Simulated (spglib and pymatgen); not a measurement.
Film: LaBi, Fm-3m (No. 225), a = b = c = 6.6632 Å, α = β = γ = 90.00°.

Substrate: GaN, P6₃mc (No. 186), a = b = 3.1889 Å, c = 5.1924 Å, α = β = 90.00°, γ = 120.00°; face (110).

**Question.** How well do low-index faces of LaBi match GaN (110)? Give a small common cell within about 3 % in length and 1 % in angle.

**Answer.** Several could match; the one computed here: lattice matching after Zur and McGill, cells up to 250 Å², about 3 % in length and 1 % in angle, strain as put on the film; geometry alone, chemistry at the interface ignored.

| film face | film meshes | substrate meshes | area (Å²) | side 1 (Å) | side 2 (Å) | angle (°) | strain 1 (%) | strain 2 (%) |
|---|---|---|---|---|---|---|---|---|
| (001) | none | – | – | – | – | – | – | – |
| (110) | none | – | – | – | – | – | – | – |
| (111) | 12 | 8 | 229.4 | 12.21 | 19.10 | 79.8 | -2.1 | +1.3 |
| (211) | none | – | – | – | – | – | – | – |

GaN: The structure is the DFT-relaxed one (GGA, GGA+U or r2SCAN) of Materials Project entry mp-804.

The structure is the DFT-relaxed one (GGA, GGA+U or r2SCAN) of Materials Project entry mp-22926. By spglib and pymatgen, symprec 0.01 Å.
